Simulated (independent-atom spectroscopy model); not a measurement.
Model calculation of the refractive index n = 1 − δ + i β from Henke atomic scattering factors, independent atoms; the tables cover 30 eV to 30 keV.

The intended calculation: Y₃CuGeS₇, density 4.22 g/cm³, photon energy 2293.2 eV.

Problem. This was typed. What does the program do?

```yaml
formula: Y3CuGeS7
density: 4.22   # g/cm3
photon_energy: 2.2932   # eV
```

Solution. It refuses the input: photon energy outside the tables. The energy was typed in keV where eV is read. The sound input gives δ = 1.288e-04 and β = 2.971e-05.
